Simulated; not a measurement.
CaSi2 in space group P-3m1 (No. 164; Ca on 1a, Si on 2d) under volume change, plane-wave PAW PBEsol, shape and atoms relaxed at each volume.

```tsv
V (Å³/atom)	E − E(relaxed) (meV/atom)	P (GPa)
18.946	33.9	5.84
19.571	14.8	3.95
20.195	3.6	1.87
20.820	0.0	0.00
21.444	3.3	-1.67
22.069	___	___
22.694	___	___
```

### Question
What belongs in the gaps?

### Answer

- 22.069, E − E(relaxed) (meV/atom): 12.7
- 22.069, P (GPa): -3.12
- 22.694, E − E(relaxed) (meV/atom): 27.4
- 22.694, P (GPa): -4.37

### Question
What does a third-order Birch–Murnaghan fit give for V₀, B₀ and B′?

### Answer
V₀ = 20.84 Å³/atom, B₀ = 57.1 GPa, B′ = 2.0.

The workflow started from an entry of the Crystallography Open Database (COD). Whether it is the stable phase at ambient conditions was not checked. The PBEsol relaxation kept the symmetry of its start; its stability against distortions is not shown here.

Potentials: the later of the program's two PAW sets.
